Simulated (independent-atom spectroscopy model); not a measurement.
# Angle-resolved photoemission from 18 nm VO₂ on MgO

Model calculation of the angle-resolved photoelectron peak ratio of a uniform film on a substrate, with effective attenuation lengths from TPP-2M inelastic mean free paths (nominal band gaps) corrected for elastic scattering by the single-scattering albedo, Dirac-Hartree-Slater cross sections, magic-angle geometry in the dipole approximation. Angles are from the surface normal. Film VO₂ (4.45 g/cm³) on MgO (3.58 g/cm³), photon energy 9251.7 eV, peaks V 1s (film) and Mg 1s (substrate).

Attenuation lengths: 5.59 nm for the film peak in the film, 10.7 nm for the substrate peak in the film and 12.8 nm in the substrate.

The ratio is R = R∞·[1 − exp(−d/(L_f cos θ))]/exp(−d/(L_s cos θ)), with L_f and L_s the first two lengths and R∞ = 3.082 the ratio of the bulk signals, which holds the third.

| emission angle (°) | film/substrate ratio |
| --- | --- |
| 0 | 15.9 |
| 10 | 16.4 |
| 20 | 17.9 |
| 30 | 21.0 |
| 40 | 27.3 |
| 45 | 33.0 |
| 50 | 42.0 |
| 55 | 57.7 |
